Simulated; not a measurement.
## ScCl3 and its competing phases

Computed with DFT PBE, scalar-relativistic, plane waves, PAW. All cells share a 420 eV cutoff and Γ-centred k meshes spaced at most about 0.3 Å⁻¹ (2π included). No spin polarisation.

Formation energies are uncorrected and refer to the elements' standard structures at the same level (Cl₂ as a molecule).

These are static total energies at zero pressure. Weakly bound directions are ill-defined at this level, which has no dispersion term (R-3), and this can change margins and order among such cells.

The competitors are the elements and 4 reference phases of this chemical system (from databases or known types: Sc5Cl8, Sc7Cl10, ScCl, ScCl3), relaxed at the same level; other known phases may be missing.

The candidate was reached from: 6-connected net, bridging atoms on its edges.

```cif
data_structure
_symmetry_space_group_name_H-M 'P6/mmm'
_symmetry_Int_Tables_number 191
_cell_length_a 9.5849
_cell_length_b 9.5849
_cell_length_c 4.9908
_cell_angle_alpha 90.000
_cell_angle_beta 90.000
_cell_angle_gamma 120.000
_cell_volume 397.08
loop_
_atom_site_label
_atom_site_type_symbol
_atom_site_symmetry_multiplicity
_atom_site_Wyckoff_symbol
_atom_site_fract_x
_atom_site_fract_y
_atom_site_fract_z
_atom_site_occupancy
Sc1 Sc 3 f 0.50000 0.00000 0.00000 1
Cl1 Cl 3 g 0.50000 0.00000 0.50000 1
Cl2 Cl 6 l 0.58591 0.79296 0.00000 1
```

Problem. Where does it stand against these competitors?

Solution. Not the lowest form: another structure of the same formula lies lower. Its formation energy is -2.082 eV/atom. The lowest competing phase at this composition is this:

```
phase    space group  source  share of atoms  ΔE_f (eV/atom)
ScCl3  R-3 (No. 148)     COD          1.0000          -2.179
```

The candidate lies 97 meV/atom above this phase (98 meV/atom from unrounded values). The candidate matches no cell in the subsets of the Crystallography Open Database and the Materials Project at hand. Checks: imaginary modes on a 1×1×2 q mesh (to 44i cm⁻¹). So it is a saddle point, neither stable nor metastable.
